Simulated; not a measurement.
A scan (energy against volume; even scaling of the relaxed cell, symmetry kept) gave these values. These are PBEsol (plane waves to 420 eV, PAW, scalar-relativistic) values and carry that method's errors.

The bulk modulus at fixed cell shape B₀ (third-order Birch-Murnaghan fit) is 51.9 GPa. The pressure derivative B₀′ (fit) is 9.4 and the equilibrium volume of the fit is 20.66 Å³/atom.

Of these crystals, all scanned alike, which one is it?
(A) WB₂ (space group P6_3/mmc)
(B) Mo₃Se₄ (space group R-3)
(C) AlWB (space group Cmcm)
(D) LiTaO₃ (space group P4/mbm)

B, Mo₃Se₄ (space group R-3). The others have, for the bulk modulus at fixed cell shape: WB2 338 GPa, AlWB 239 GPa, LiTaO3 161 GPa

AlWB is run without spin polarisation. All were relaxed with their symmetry unable to fall. At this level the bands of Mo3Se4 touch or barely overlap. LiTaO3 is run without spin polarisation. Mo3Se4 is run without spin polarisation. Spin-orbit coupling is left out. This structure of LiTaO3 comes from the Materials Project and wasn't matched to a measured cell, so whether it has been observed is unchecked; the measured ambient cells at hand have space group No. 161. WB2 is run without spin polarisation. With the shape held, the modulus is that of even scaling; a crystal free to change shape is softer.

(A scan under strain: stresses follow from slopes of the energy per volume, elastic moduli from its curvatures.)
